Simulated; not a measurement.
In DFT-r²SCAN with PAW potentials, LaGe₂Ru₂ in the tetragonal phase (I4/mmm; La on 2a, Ge on 4e, Ru on 4d) relaxes to a = 4.308 Å, c = 10.140 Å. Its formation energy from the elements is -71 kJ/mol of atoms, with no fitted shifts.

Electronic character: metallic (no gap).

The workflow started from a Materials Project entry (that database holds measured and hypothetical structures alike); the Crystallography Open Database copy checked does not list it. Its standing as an ambient phase is unchecked. Symmetry was held in the r²SCAN relaxation; its stability against distortions is not shown here. The run is not spin-polarised. The references are the lowest solids computed at this level, not always the standard phases. Spin–orbit coupling is left out wherever it is not named.

Potentials: the later of the program's two PAW sets.
